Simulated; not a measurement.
AlCo3B (anti-perovskite), relaxed and computed with several functionals (plane waves, PAW).

| functional | a (Å) | ΔH_f (eV/atom) | B₀ by P(V) fit (GPa) | spin order, net moment (μB/atom) |
|---|---|---|---|---|
| PBE | 3.764 | -0.27 | 202 | ferromagnetic; net 0.21 |
| r²SCAN | 3.744 | -0.14 | 187 | ferromagnetic; net 0.41 |
| PBEsol | 3.723 | -0.29 | 221 | ferromagnetic; net 0.21 |

Spin orders computed, not proven ground states: AlCo3B, anti-perovskite with PBE ferromagnetic; AlCo3B, anti-perovskite with r²SCAN ferromagnetic; AlCo3B, anti-perovskite with PBEsol ferromagnetic. Typed or built starts, not in the databases checked: AlCo3B, anti-perovskite. All cells were relaxed under the symmetry of their starts (and spin orders); stability against distortions was not tested throughout.

Potentials: the later of the program's two PAW sets.

The program is a plane-wave DFT code.

Formation energies count from the lowest solids of the elements computed at the same level, not from gases.
